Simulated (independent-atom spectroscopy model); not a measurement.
**Angle-resolved photoemission from 4.1 nm AlN on Si**

Calculated: angle-resolved photoelectron peak ratio of a uniform film on a substrate, with effective attenuation lengths from TPP-2M inelastic mean free paths (nominal band gaps) corrected for elastic scattering by the single-scattering albedo, Dirac-Hartree-Slater cross sections, magic-angle geometry in the dipole approximation. Angles are from the surface normal. Film AlN (2.96 g/cm³) on Si (2.33 g/cm³), photon energy 9251.7 eV, peaks Al 1s (film) and Si 1s (substrate).

Attenuation lengths: 12.7 nm for the film peak in the film, 12.2 nm for the substrate peak in the film and 12.1 nm in the substrate.

The ratio is R = R∞·[1 − exp(−d/(L_f cos θ))]/exp(−d/(L_s cos θ)), with L_f and L_s the first two lengths and R∞ = 0.6783 the ratio of the bulk signals, which holds the third.

```csv
emission angle (°),film/substrate ratio
0,0.262
10,0.267
20,0.283
30,0.312
40,0.362
45,0.400
50,0.452
55,0.525
```
